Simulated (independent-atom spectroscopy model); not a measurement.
## SnPbF₄: X-ray fluorescence

Material: SnPbF₄, density 6.309 g/cm³ (from a DFT-relaxed cell). Calculated with the Sherman equation for a thick sample under monochromatic light: primary fluorescence only, ideal detector. Only a fixed set of main lines is modelled (Kα, Kβ; from Sc Lℓ, Lη, Lα, Lβ1-4,6,15, Lγ1-3; from Gd Mα and Mβ, which are rough), and Siegbahn partners within 80 eV are merged at their weighted mean. Lines under 1 keV or 0.3 % are left out.

Conditions: 17.479 keV photons, incidence 90°, take-off 30° from the surface.

```
energy (keV)  assignment  relative intensity  depth (μm)
       2.347    Pb Mα1,2                 2.3        0.84
       2.444       Pb Mβ                 1.5        0.92
       3.443    Sn Lα1,2                0.39        0.77
       9.184       Pb Lℓ                 4.5         4.6
      10.450      Pb Lα2                11.2         5.9
      10.551      Pb Lα1               100.0         6.0
      11.349       Pb Lη                 2.0         6.9
      12.142      Pb Lβ6                 1.9         7.7
      12.307      Pb Lβ4                 6.9         7.9
      12.614      Pb Lβ1                86.0         8.2
      12.620   Pb Lβ2,15                29.2         8.2
      12.794      Pb Lβ3                 8.0         8.4
      14.765      Pb Lγ1                15.2         7.2
      15.097      Pb Lγ2                 1.7         7.4
      15.216      Pb Lγ3                 1.7         6.3
```

The depth is the 1/e sampling depth of each line in this geometry.

Q: How do the shares of the listed intensity compare with the atomic fractions?

A: Pb: 99.9 % of the intensity, 16.7 % of the atoms; Sn: 0.1 % of the intensity, 16.7 % of the atoms. Excitation, fluorescence yield and absorption in the matrix differ from line to line. No peak is listed for F (not excited, outside the range or under the cut).
